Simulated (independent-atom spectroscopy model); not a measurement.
**Photoelectron survey of LaMgNi₄**

Material: LaMgNi₄, density 7.47 g/cm³ (from a DFT-relaxed cell). Peak areas are calculated for a homogeneous solid (computed cross sections, dipole angular factors, TPP-2M paths, tabulated binding energies of the elements, no chemical shifts). The TPP-2M gap parameter is set to 0, which shortens the paths if the solid is an insulator. Listed are full shells bound by more than 14 eV, with kinetic energy above 150 eV and area above 1 % of the strongest (a doublet is listed only if both partners pass the cuts on binding and kinetic energy, and then whole if its stronger partner passes 1 %); Auger lines and the 2s levels of N, O and F are left out, and shallow levels are bands in real solids.

Conditions: photon energy 1486.7 eV, 45° between source and analyser.

| binding energy (eV) | assignment | relative intensity |
| --- | --- | --- |
| 16.8 | La 5p3/2 | 1.4 |
| 19.3 | La 5p1/2 | 0.73 |
| 49.3 | Mg 2p | 1.2 |
| 66.2 | Ni 3p3/2 | 18.4 |
| 68.0 | Ni 3p1/2 | 9.6 |
| 88.6 | Mg 2s | 1.7 |
| 102.5 | La 4d5/2 | 12.2 |
| 105.3 | La 4d3/2 | 8.5 |
| 110.8 | Ni 3s | 10.2 |
| 196.0 | La 4p3/2 | 8.3 |
| 205.8 | La 4p1/2 | 4.0 |
| 274.7 | La 4s | 3.1 |
| 836.0 | La 3d5/2 | 52.1 |
| 852.7 | Ni 2p3/2 | 100.0 |
| 853.0 | La 3d3/2 | 35.5 |
| 870.0 | Ni 2p1/2 | 50.9 |
| 1008.6 | Ni 2s | 27.9 |
| 1128.0 | La 3p3/2 | 15.3 |
| 1209.0 | La 3p1/2 | 6.0 |
| 1303.0 | Mg 1s | 8.7 |
